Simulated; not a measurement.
## HfO2, first-principles data

HfO₂:
```
HfO2
1.0
    0.00000     2.54904     2.54904
    2.54904     0.00000     2.54904
    2.54904     2.54904     0.00000
Hf O
1 2
Cartesian
  0.00000   0.00000   0.00000
  3.82357   3.82357   3.82357
  1.27452   1.27452   1.27452
```

Space group Fm-3m (No. 225), fluorite; conventional cell a = b = c = 5.0981 Å, α = β = γ = 90.00°.

Method: PBE (plane waves, PAW). Geometry: relaxed at this level of theory. Other levels are named where they apply.

**Cell and energy**

- Volume per atom = 11.04 Å³
- Density = 10.55 g/cm³
- Formation energy from the elements (no fitted shifts) = -3.35 eV/atom

**Electronic structure**

- Band gap = 3.75 eV (direct)
- Valence-band maximum = at X
- Conduction-band minimum = at X (3 equivalent valleys)
- Electron effective mass = 0.74, 0.74, 1.2 mₑ (principal values)
- Electron effective mass with spin–orbit coupling = 0.75, 0.75, 1.2 mₑ (principal values)
- Hole effective mass = 0.29, 3.1, 3.1 mₑ (principal values)
- Hole effective mass with spin–orbit coupling = 0.29, 3.1, 3.1 mₑ (principal values)
- Gap with spin–orbit coupling = 3.75 eV

**Mechanics**

- Bulk modulus (Birch–Murnaghan fit) = 246 GPa
- Pressure derivative B′ = 4.2

This is a known high-temperature phase of the composition, computed here at zero pressure and temperature. The cell was relaxed with PBE under the symmetry of its start; its stability against distortions is not shown here. The run is not spin-polarised. The references are the lowest solids computed at this level, not always the standard phases (solids in place of the gases). Spin–orbit coupling is left out wherever it is not named.

Potentials: the earlier of the program's two PAW sets.
